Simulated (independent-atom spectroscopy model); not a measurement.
Electron backscattering and penetration of EuBi₂

Material: EuBi₂, density 9.807 g/cm³ (from a DFT-relaxed cell). Monte Carlo simulation with 6000 electron tracks, free-atom Dirac elastic cross sections and the Joy-Luo stopping power; no straggling, secondaries or channelling.

Beam tilt 0° from the normal.

| beam (keV) | backscatter coefficient | mean exit energy / beam energy | depth holding 99 % of tracks (nm) | median deposition depth (nm) | radius holding 90 % of exits (nm) |
| --- | --- | --- | --- | --- | --- |
| 3 | 0.45 | 0.75 | 70 | 19 | 30 |
| 10 | 0.47 | 0.77 | 370 | 99 | 180 |
| 50 | 0.49 | 0.78 | 4400 | 1200 | 2200 |

Run: 2.1 s of CPU time on 1 thread of Intel(R) Xeon(R) Processor @ 2.60GHz (shared host), peak memory 0.87 GiB.
